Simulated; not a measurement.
Input:

TiAl:
```
CELL_PARAMETERS angstrom
      2.81205     0.00000     0.00000
     -1.40603     2.43531     0.00000
      0.00000     0.00000     4.59066
ATOMIC_POSITIONS crystal
  Ti 0.00000 0.00000 0.00000
  Al 0.33333 0.66667 0.50000
```

This is the LDA-relaxed structure.

### Question
All from the unnamed program at the LDA level (PAW), unless another level is named. Estimate the density of states at the Fermi level.

### Answer
1.3 states/eV per atom (mean over ±0.08 eV).

### Question
Next, the formation energy from the elements (no fitted shifts)?

### Answer
-0.24 eV/atom.

Space group P-6m2. The first step of the workflow began from a Materials Project structure, measured or hypothetical; the Crystallography Open Database copy checked does not list it. With Ti and Al taken as one species the cell has the higher symmetry P6_3/mmc, so it may be an ordered model of a mixed-site phase. It is not the phase usual at ambient conditions (space group No. 123). The LDA relaxation kept the symmetry of its start; its stability against distortions is not shown here. No spin polarisation was allowed. The references are the lowest solids computed at this level, not always the standard phases.

Potentials: the earlier of the program's two PAW sets. The files were generated under PBE; for other functionals the program regenerates the frozen cores, and for LDA and PBEsol the local potential too.
